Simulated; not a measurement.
Here is the system:

CeO2:
Space group P4₂/mnm (No. 136); a = b = 5.025 Å, c = 3.592 Å, α = β = γ = 90.00°

```tsv
atom	site	symmetry	x	y	z
Ce	2a	m.mm	0.0000	0.0000	0.0000
O	4f	m.2m	0.3129	0.3129	0.0000
```

This is the LDA-relaxed structure.

All from the unnamed program at the LDA level (PAW), unless another level is named. Predict the static dielectric constant ε0 (ions relaxed, cell fixed).

23.8 (xx = yy), 24.5 (zz).

Give the electronic dielectric constant ε∞ (DFPT).

5.97 (xx = yy), 6.97 (zz).

Give the Born charges (a third of the trace).

Ce +5.66, O -2.83 e.

Space group P4_2/mnm (rutile). The workflow started from a Materials Project entry (that database holds measured and hypothetical structures alike); the Crystallography Open Database copy checked does not list it. It is not the phase usual at ambient conditions (space group No. 225). Symmetry was held in the LDA relaxation; phonons on a q-mesh show weakly imaginary modes. No spin polarisation was allowed. The 4f shell is in the valence. No Hubbard U is applied. Scalar-relativistic: spin–orbit coupling is off unless named, which matters more the heavier the elements.

Potentials: the later of the program's two PAW sets.
